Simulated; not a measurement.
According to HSE06 (plane waves, PAW), BN in the hexagonal phase (P6_3mc; Pearson symbol hP12) relaxes to a = 2.540 Å, c = 12.495 Å. B on 2a has 4 nearest neighbours from 1.56 Å (tetrahedral); B on 2b has 4 nearest neighbours from 1.56 Å (tetrahedral); B on 2b has 4 nearest neighbours from 1.56 Å (tetrahedral); N on 2a has 4 nearest neighbours from 1.56 Å (tetrahedral).

It is gapped at this level: 6.59 eV (indirect). The valence maximum lies at Γ and the conduction minimum at M (3 equivalent valleys).

An equation-of-state fit gives a bulk modulus of 404 GPa. Bader charges are B +2.24, N -2.24 e.

A made-up cell: these elements were put on the sites of a structure type. Its sites differ from those of the usual phase in this space group: another stacking or structure type. The cell was relaxed with HSE06 under the symmetry of its start; whether a distortion lowers the energy is not shown. The hybrid was solved on a coarse mesh, the path and, where they were found, the r²SCAN edge points; its band edges are the extreme levels among these.

Potentials: the later of the program's two PAW sets.
